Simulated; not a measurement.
BaMoO$_{3}$:
```cif
data_BaMoO3
_chemical_formula_sum 'Ba1 Mo1 O3'
_space_group_name_H-M_alt 'P 1'
_space_group_IT_number 1
_cell_length_a 4.05977
_cell_length_b 4.05977
_cell_length_c 4.05977
_cell_angle_alpha 90.000
_cell_angle_beta 90.000
_cell_angle_gamma 90.000
loop_
_space_group_symop_operation_xyz
  'x, y, z'
loop_
_atom_site_label
_atom_site_type_symbol
_atom_site_fract_x
_atom_site_fract_y
_atom_site_fract_z
_atom_site_occupancy
Ba1 Ba 0.50000 0.50000 0.50000 1
Mo1 Mo 0.00000 0.00000 0.00000 1
O1 O 0.00000 0.50000 0.00000 1
O2 O 0.50000 0.00000 0.00000 1
O3 O 0.00000 0.00000 0.50000 1
```

Relaxed with PBE.

Problem. Decompose the optical modes at the zone centre into irreducible representations, and say which are infrared and Raman allowed.

Solution. Point group m-3m: Γ_opt = 3T1u + T2u. Infrared: T1u. Raman: none.

Problem. Assign frequencies (DFPT, plane-wave PAW PBE).

Solution. T1u 132, T2u 339, T1u 373, T1u 510 cm⁻¹.

Space group Pm-3m (cubic perovskite). The workflow started from a Materials Project entry (that database holds measured and hypothetical structures alike); the Crystallography Open Database copy checked does not list it. Whether it is the stable phase at ambient conditions was not checked. The cell was relaxed with PBE under the symmetry of its start; of distortions, only those at the zone centre were tested. The run is not spin-polarised. No Hubbard U is applied. As this level gives no gap, phonon frequencies hold no LO–TO term and depend on the k-mesh and smearing (Fermi–Dirac, 0.1 eV here). Spin–orbit coupling is left out wherever it is not named.

Potentials: the later of the program's two PAW sets.
